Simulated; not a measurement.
SnCl₂:
```
CELL_PARAMETERS angstrom
      7.47629     0.00000     0.00000
      0.00000     4.28566     0.00000
      0.00000     0.00000     8.93643
ATOMIC_POSITIONS crystal
  Sn 0.76591 0.75000 0.58477
  Sn 0.23409 0.25000 0.41523
  Sn 0.73409 0.25000 0.08477
  Sn 0.26591 0.75000 0.91523
  Cl 0.52090 0.25000 0.84295
  Cl 0.47910 0.75000 0.15705
  Cl 0.97910 0.75000 0.34295
  Cl 0.02090 0.25000 0.65705
  Cl 0.14164 0.25000 0.07802
  Cl 0.85836 0.75000 0.92198
  Cl 0.35836 0.75000 0.57802
  Cl 0.64164 0.25000 0.42198
```

This is the LDA-relaxed structure. Tensor components refer to the Cartesian frame of this cell.

**Question.** All from the unnamed program at the LDA level (PAW), unless another level is named. Give the electronic dielectric constant ε∞ (DFPT).

**Answer.** 5.90 (xx), 6.16 (yy), 5.53 (zz).

**Question.** And the static dielectric constant ε0 (ions relaxed, cell fixed)?

**Answer.** 57.7 (xx), 64.3 (yy), 16.5 (zz).

**Question.** And the Born charges (a third of the trace)?

**Answer.** Sn +3.76, Cl -1.94 to -1.82 e.

Space group Pnma. The first step of the workflow began from a Materials Project structure, measured or hypothetical; the Crystallography Open Database files this formula in space group No. 62, but the cells were not matched. Whether it is the stable phase at ambient conditions was not checked. Symmetry was held in the LDA relaxation; phonons on a q-mesh show no instability. A crystal of weakly bound chains computed without a dispersion correction: the cell and the soft elastic constants depend strongly on that. Spin–orbit coupling is left out wherever it is not named.

Potentials: the later of the program's two PAW sets.
